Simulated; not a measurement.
Zr:
Space group P6/mmm (No. 191); a = 4.971 Å, b = 4.971 Å, c = 3.112 Å, α = 90.00°, β = 90.00°, γ = 120.00°

```
atom  site  symmetry       x       y       z
----  ----  --------  ------  ------  ------
Zr      1a     6/mmm  0.0000  0.0000  0.0000
Zr      2d      -6m2  0.3333  0.6667  0.5000
```

Relaxed with PBEsol.

**Question.** Decompose the optical modes at the zone centre into irreducible representations, and say which are infrared and Raman allowed.

**Answer.** Point group 6/mmm: Γ_opt = A2u + B1g + E1u + E2g. Infrared: A2u, E1u. Raman: E2g.

**Question.** Assign frequencies (DFPT, DFT-PBEsol with PAW potentials).

**Answer.** B1g 66, E1u 132, E2g 146, A2u 147 cm⁻¹.

Subscripts of B labels follow the axes of the standard setting.

This is a known high-pressure phase of the composition, computed here at zero pressure and temperature. Symmetry was held in the PBEsol relaxation; of distortions, only those at the zone centre were tested. The run is not spin-polarised. As this level gives no gap, phonon frequencies hold no LO–TO term and depend on the k-mesh and smearing (Fermi–Dirac, 0.1 eV here). Axis ratios of metals converge slowly with the k-mesh, so a and c are less sure than the volume.

Potentials: the earlier of the program's two PAW sets. The files were generated under PBE; for other functionals the program regenerates the frozen cores, and for LDA and PBEsol the local potential too.
